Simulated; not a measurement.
Values for one crystal, relaxed and computed with plane-wave PAW r²SCAN; other levels are named.

```yaml
volume_per_atom: 8.92 Å³
band_gap: 6.88 eV (indirect)
debye_temperature_from_the_elastic_constants: 968 K
Static dielectric constant ε0 (ions relaxed, cell fixed): 9.27 (xx = yy), 8.80 (zz)
Pressure derivative B′: 4.1
conduction_band_minimum: at Γ
Elastic constants (relaxed ions, GPa): C11 = 491, C12 = 135, C13 = 76.5, C14 = 7.7, C33 = 367, C44 = 101, C15 = -7.7
```

Which of these materials gives this?
(A) K2Sn2O3, I2_13 (K on 8a, Sn on 8a, O on 12b)
(B) HfO2, P2_1/c (Hf on 4e, O on 4e, O on 4e)
(C) CdIn2O4, spinel
(D) Al2O3, R-3 (Al on 3a, Al on 3b, Al on 6c, O on 18f)

D, Al2O3, R-3 (Al on 3a, Al on 3b, Al on 6c, O on 18f)

The first step of the workflow began from a Materials Project structure, measured or hypothetical; the Crystallography Open Database copy checked does not list it. It is not the phase usual at ambient conditions (space group No. 167). Symmetry was held in the r²SCAN relaxation; whether a distortion lowers the energy is not shown.

Potentials: the later of the program's two PAW sets.
